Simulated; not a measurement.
AgF2:
```
AgF2
1.0
    5.12935     0.00000     0.00000
    0.00000     5.61186     0.00000
   -0.00001     0.00000     5.73789
Ag F
4 8
Direct
  0.50000   0.00000   0.50000
  0.50000   0.50000   0.00000
  0.00000   0.50000   0.50000
  0.00000   0.00000   0.00000
  0.68467   0.30414   0.63068
  0.31533   0.69586   0.36932
  0.31533   0.80414   0.86932
  0.68467   0.19586   0.13068
  0.18467   0.19586   0.36932
  0.81533   0.80414   0.63068
  0.81533   0.69586   0.13068
  0.18467   0.30414   0.86932
```
The run is spin-polarised; directions of the spins, atom by atom: ↓ ↓ ↑ ↑ 0 0 0 0 0 0 0 0.

Relaxed with r²SCAN+D4. Special points in fractions of this cell's reciprocal vectors: Γ (0.000, 0.000, 0.000); Z (0.000, 0.500, 0.000); D (0.000, 0.500, 0.500); B (0.000, 0.000, 0.500); A (-0.500, 0.000, 0.500); E (-0.500, 0.500, 0.500); C2 (-0.500, 0.500, 0.000); Y2 (-0.500, 0.000, 0.000).

Task: List the band energies nearest the valence-band maximum at these points for r²SCAN+D4 in a plane-wave PAW code.

Result: In eV from the valence-band maximum; about four levels below and three above (degenerate sets whole), none deeper than 8.9 eV; points with the same levels are listed once.

| k | below | above |
|---|---|---|
| Γ ↑ | -1.18 -0.58 -0.17 -0.17 | 1.37 1.39 3.57 |
| Z ↑ | -0.87 -0.87 -0.38 -0.38 | 0.74 0.74 5.63 5.63 |
| D ↑ | -0.88 -0.88 -0.42 -0.42 | 0.75 0.75 6.82 6.82 |
| B ↑ | -0.86 -0.86 -0.60 -0.60 | 1.36 1.36 5.28 5.28 |
| A ↑ | -0.96 -0.96 -0.32 -0.32 | 0.85 0.85 7.01 7.01 |
| E ↑ | -1.09 -1.09 0.00 0.00 | 0.92 0.92 7.86 7.86 |
| C2 ↑ | -0.96 -0.96 -0.25 -0.25 | 0.76 0.76 7.22 7.22 |
| Y2 ↑ | -1.07 -0.72 -0.30 -0.22 | 0.82 0.94 5.76 |

Space group Pbca. The workflow started from a Materials Project entry (that database holds measured and hypothetical structures alike); the Crystallography Open Database files this formula in space group No. 61, but the cells were not matched. Its standing as an ambient phase is unchecked. Symmetry was held in the r²SCAN+D4 relaxation, as lowered by the spin order; its stability against distortions is not shown here. Magnetic state: antiferromagnetic, the only order run, not a proven ground state. Other orbital occupations within this spin state were not tried. No Hubbard U is applied. Point labels and valley counts follow the cell and symmetry of the run, lower than the named group. Spin–orbit coupling is left out wherever it is not named.

Potentials: the earlier of the program's two PAW sets. The files were generated under PBE; for other functionals the program regenerates the frozen cores, and for LDA and PBEsol the local potential too.
